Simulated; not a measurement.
The relaxed structure here is a generated cell of WC: the first start was made by a random draw of sites in a space group, and the end was not matched to a known phase here, so it may be hypothetical. Known forms of WC include space group No. 187.

A relaxed structure of WC. Computed with r2SCAN (plane waves to 500 eV, PAW, scalar-relativistic).

```xyz
8
Lattice="2.4913 -3.4107 0.0000 2.4913 3.4107 0.0000 0.0000 0.0000 5.7191" Properties=species:S:1:pos:R:3 pbc="T T T"
C      1.2456    -1.7054     0.0000
C      1.2456    -1.7054     2.8596
C      1.2456     1.7054     0.0000
C      1.2456     1.7054     2.8596
W      2.4913     0.0000     0.0000
W      2.4913     0.0000     2.8596
W      2.4913    -2.5318     1.4298
W      2.4913     2.5318     4.2893
```

Q: Determine the symmetry and give the standard cell with its independent sites.

A: Space group Cmcm (No. 63); a = 4.983 Å, b = 6.821 Å, c = 5.719 Å, α = 90.00°, β = 90.00°, γ = 90.00°

```json
[
 {"atom": "C", "site": "8d", "symmetry": "-1", "x": "0.2500", "y": "0.2500", "z": "0.0000"},
 {"atom": "W", "site": "4b", "symmetry": "2/m..", "x": "0.0000", "y": "0.5000", "z": "0.0000"},
 {"atom": "W", "site": "4c", "symmetry": "m2m", "x": "0.0000", "y": "0.1288", "z": "0.2500"}
]
```

Q: Give the shortest distances between elements (the closest pairs, up to four, under 3.6 Å).

A: C–W 2.07 Å; C–C 2.49 Å; W–W 2.86 Å.

```yaml
volume_per_atom: 12.15 Å³
band_gap: no gap (metallic)
Density of states at the Fermi level: about 0.41 states/eV/atom (0.05 eV Fermi–Dirac broadening, 12×12×8 k-mesh)
```

No spin polarisation in the result.

The run could not lose the symmetry of its start, so the end can be a saddle point.
